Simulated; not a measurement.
Data:

Starting cell, CaClF (space group P4/nmm):

```xyz
6
Lattice="3.7805 0.0000 0.0000 0.0000 3.7805 0.0000 0.0000 0.0000 6.6354" Properties=species:S:1:pos:R:3 pbc="T T T"
Ca     0.0000     1.8902     5.3325
Ca     1.8902     0.0000     1.3028
Cl     1.8902     0.0000     4.2645
Cl     0.0000     1.8902     2.3709
F      1.8902     1.8902     0.0000
F      0.0000     0.0000     0.0000
```

The atoms are displaced by Q × the pattern below (from a DFPT mode at Γ, largest move 1; Q in Å), at fixed cell. It is one choice among 2 degenerate patterns.

```csv
atom,x,y,z
Ca1,0.000,-0.479,0.000
Ca2,0.000,-0.479,0.000
Cl3,0.000,0.006,0.000
Cl4,0.000,0.006,0.000
F5,0.000,1.000,0.000
F6,0.000,1.000,0.000
```

Calculation: LDA (plane waves to 420 eV, PAW, scalar-relativistic). k mesh 9×9×5 (Γ-centred), Fermi-Dirac smearing 0.05 eV. E stands for the smeared free energy. CaClF was relaxed with its symmetry unable to fall. ΔE is measured from the undisplaced structure.

The scan covers Q from -0.100 to 0.100 Å in 13 points.

Problem. Which space group does the distorted structure have?

Solution. Pmn2_1 (No. 31), lowered from P4/nmm.

Problem. Is the energy the same for equal positive and negative displacements?

Solution. Even: the same for both signs.

Problem. Is this a single well or a double well?

Solution. A single well with its minimum at or next to zero displacement.

Problem. What is the energy change at Q = 0.100 Å?

Solution. 76.7 meV/cell.

Problem. What harmonic wavenumber does the curvature at Q = 0 give?

Solution. 269 cm⁻¹.

(A displaced cell: forces are minus the slopes of the energy, force constants its curvatures, and phonons follow from these.)
